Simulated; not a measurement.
## Ta and the effect of the functional

It takes space group Fm-3m (No. 225, cubic). The conventional cell has a = 4.220 Å, b = 4.220 Å, c = 4.220 Å, α = 90.00°, β = 90.00°, γ = 90.00°. Ta (site symmetry m-3m) has 12 Ta at 2.98 Å as nearest neighbours.

This isn't the form of Ta at room conditions, which is bcc.

Kept alike: task band structure; k mesh 11 × 11 × 11; occupations fermi-dirac, width 0.05 eV; no spin polarisation. Program: an electronic-structure code, all-electron LAPW, scalar-relativistic. The mesh is that of the run's cell of 1 atom. No spin-orbit coupling.

| run | pressure (GPa) |
| --- | --- |
| A | -10.46 |
| B | -1.29 |
| C | -5.59 |

Pressure is positive in compression. For a metal such a mesh leaves the last digits unconverged.

Problem. The runs differ in the functional alone: LDA; PBEsol; r2SCAN. Which run is which?

Solution. Run A is LDA; run B is r2SCAN; run C is PBEsol. The pressure runs from -10.46 (LDA) to -1.29 GPa (r2SCAN). A positive pressure means that the functional's own cell is larger than the one given, a negative one that it is smaller.

Wall times: PBEsol band structure, 4.6 s; LDA band structure, 5.4 s; r2SCAN band structure, 7.2 s. They ran on one thread of Intel Xeon 6975P-C (Granite Rapids). The times give a sense of scale, and aren't a controlled comparison. The hosts were shared, so the times are rough. The program was a development build.
